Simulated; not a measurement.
TiP (CsCl type) was relaxed and computed twice (plane waves, PAW), once with PBE and once with PBEsol.

```csv
,run 1,run 2
cell,"a = 3.0757 Å, b = 3.0757 Å, c = 3.0757 Å, α = 90.00°, β = 90.00°, γ = 90.00°","a = 3.039 Å, b = 3.039 Å, c = 3.039 Å, α = 90.00°, β = 90.00°, γ = 90.00°"
ΔH_f (eV/atom),-0.74,-0.83
B₀ by P(V) fit (GPa),139,152
```

Question: Which run used which functional?

Answer: Run 1 is PBE, run 2 is PBEsol.

Constructed cells (a structure type filled with these elements, in neither database checked): TiP, CsCl type. Unstable at this level: TiP, CsCl type with PBEsol. All cells were relaxed under the symmetry of their starts (and spin orders); stability against distortions was not tested throughout. Named crystals with no word on spin ran without spin polarisation.

Potentials: the earlier of the program's two PAW sets. The files were generated under PBE; for other functionals the program regenerates the frozen cores, and for LDA and PBEsol the local potential too.

The program is a plane-wave DFT code.

Formation energies count from the lowest solids of the elements computed at the same level, not from gases.
